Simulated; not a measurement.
GeO$_{2}$:
```cif
data_Ge2O4
_chemical_formula_sum 'Ge2 O4'
_space_group_name_H-M_alt 'P42/mnm'
_space_group_IT_number 136
_space_group_name_Hall '-P 4n 2n'
_cell_length_a 4.40858
_cell_length_b 4.40858
_cell_length_c 2.86214
_cell_angle_alpha 90.000
_cell_angle_beta 90.000
_cell_angle_gamma 90.000
loop_
_atom_site_label
_atom_site_type_symbol
_atom_site_symmetry_multiplicity
_atom_site_Wyckoff_symbol
_atom_site_fract_x
_atom_site_fract_y
_atom_site_fract_z
_atom_site_occupancy
Ge1 Ge 2 a 0.00000 0.00000 0.00000 1
O1 O 4 f 0.30638 0.30638 0.00000 1
```

Relaxed at zero pressure with HSE06 in a plane-wave PAW code.

The volume is raised by 3 % and shape and atoms relax at that volume. What pressure results, and how do the axes share the change?

-6.6 GPa; a 1.3 %, b 1.3 %, c 0.4 %; the energy rises by 6 meV/atom.

The gap sampled on the k-mesh is 3.82 eV before. And after?

3.46 eV.

Give the new structure.


Space group P4₂/mnm (No. 136); a = b = 4.4662 Å, c = 2.8725 Å, α = β = γ = 90.00°

| atom | site | symmetry | x | y | z |
|---|---|---|---|---|---|
| Ge | 2a | m.mm | 0.0000 | 0.0000 | 0.0000 |
| O | 4f | m.2m | 0.3077 | 0.3077 | 0.0000 |

The phase is kept; no other phase was compared at this pressure.

Space group P4_2/mnm (rutile). Symmetry was held in the HSE06 relaxation. Spin–orbit coupling is left out wherever it is not named.

Potentials: the later of the program's two PAW sets.
